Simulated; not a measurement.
TiS2:
Space group P-3m1 (No. 164); a = 3.4153 Å, b = 3.4153 Å, c = 5.7903 Å, α = 90.00°, β = 90.00°, γ = 120.00°

```json
[
 {"atom": "Ti", "site": "1a", "symmetry": "-3m.", "x": "0.0000", "y": "0.0000", "z": "0.0000"},
 {"atom": "S", "site": "2d", "symmetry": "3m.", "x": "0.3333", "y": "0.6667", "z": "0.2421"}
]
```

Relaxed at zero pressure with the unnamed program at the r²SCAN+D4 level (PAW).

### Question
The volume is raised by 9 % and shape and atoms relax at that volume. What pressure results, and how do the axes share the change?

### Answer
-1.4 GPa; a 0.7 %, b 0.7 %, c 7.6 %; the energy rises by 9 meV/atom.

### Question
The gap sampled on the k-mesh is 0.19 eV before. And after?

### Answer
0.30 eV.

### Question
Give the new structure.

### Answer

Space group P-3m1 (No. 164); a = b = 3.438 Å, c = 6.228 Å, α = β = 90.00°, γ = 120.00°

| atom | site | symmetry | x | y | z |
|---|---|---|---|---|---|
| Ti | 1a | -3m. | 0.0000 | 0.0000 | 0.0000 |
| S | 2d | 3m. | 0.3333 | 0.6667 | 0.2247 |

The phase is kept; no other phase was compared at this pressure.

Symmetry was held in the r²SCAN+D4 relaxation; phonons on a q-mesh show no instability of the zero-pressure structure, and none were computed for the expanded one. The run is not spin-polarised.

Potentials: the earlier of the program's two PAW sets. The files were generated under PBE; for other functionals the program regenerates the frozen cores, and for LDA and PBEsol the local potential too.
